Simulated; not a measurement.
GaNi3:
```
GaNi3
1.0
    3.53905     0.00000     0.00000
    0.00000     3.53905     0.00000
    0.00000     0.00000     3.53905
Ga Ni
1 3
Cartesian
  0.00000   0.00000   0.00000
  1.76953   0.00000   1.76953
  0.00000   1.76953   1.76953
  1.76953   1.76953   0.00000
```
The run started spin-polarised and ended ferromagnetic.

Relaxed with r²SCAN.

Question: Map the valence electron density (e/Å³), cut off at 10 on the plane through (0.000, 0.000, 0.000) spanned by u = [1, 1, 0] and v = [1, 0, 1] in lattice vectors, from the unnamed program at the r²SCAN level (PAW).

Answer: x is the fraction of u, y of v (the angle between them is 60°; rows are the nearest grid lines); atoms in the plane: Ga at (0.00, 0.00), Ni at (0.00, 0.50), Ni at (0.50, 0.50), Ni at (0.50, 0.00).
```
y \ x   0.000  0.0800  0.200  0.280  0.360  0.440  0.560  0.640  0.720  0.800  0.920   1.00
------  -----  ------  -----  -----  -----  -----  -----  -----  -----  -----  -----  -----
1.00     10.0    9.60  0.393  0.365   2.02   10.0   10.0   2.02  0.365  0.393   9.60   10.0
0.920    9.60    9.60  0.530  0.298  0.472   3.66   10.0   3.66  0.472  0.298   1.10   9.60
0.840   0.678    1.10  0.470  0.291  0.277  0.438   1.93   1.32  0.438  0.277  0.347  0.678
0.760   0.321   0.347  0.332  0.319  0.328  0.318  0.357  0.375  0.334  0.318  0.324  0.321
0.680   0.619   0.324  0.281  0.423  0.934   1.04  0.357  0.271  0.293  0.481   1.15  0.619
0.600    8.03    1.15  0.288  0.479   3.36   10.0   1.93  0.375  0.293  0.683   10.0   8.03
0.520    10.0    10.0  0.382  0.382   2.59   10.0   10.0   1.32  0.334  0.481   10.0   10.0
0.480    10.0    10.0  0.481  0.334   1.32   10.0   10.0   2.59  0.382  0.382   10.0   10.0
0.400    8.03    10.0  0.683  0.293  0.375   1.93   10.0   3.36  0.479  0.288   1.15   8.03
0.320   0.619    1.15  0.481  0.293  0.271  0.357   1.04  0.934  0.423  0.281  0.324  0.619
0.240   0.321   0.324  0.318  0.334  0.375  0.357  0.318  0.328  0.319  0.332  0.347  0.321
0.160   0.678   0.347  0.277  0.438   1.32   1.93  0.438  0.277  0.291  0.470   1.10  0.678
0.0800   9.60    1.10  0.298  0.472   3.66   10.0   3.66  0.472  0.298  0.530   9.60   9.60
0.000    10.0    9.60  0.393  0.365   2.02   10.0   10.0   2.02  0.365  0.393   9.60   10.0
```

The density is the valence pseudo-density with augmentation charge, so density and ELF within about 1 Å of a nucleus are not all-electron values.

Space group Pm-3m (Cu3Au type). The workflow started from a Materials Project entry (that database holds measured and hypothetical structures alike); the Crystallography Open Database copy checked does not list it. With Ga and Ni taken as one species the cell has the higher symmetry Fm-3m, so it may be an ordered model of a mixed-site phase. Whether it is the stable phase at ambient conditions was not checked. The r²SCAN relaxation kept the symmetry of its start; its stability against distortions is not shown here. Spin order of the final state: ferromagnetic, the only order run, not a proven ground state. Other orbital occupations within this spin state were not tried. For itinerant 3d metals, meta-GGAs of the SCAN family and hybrids are commonly reported to give too large moments.

Potentials: the later of the program's two PAW sets.
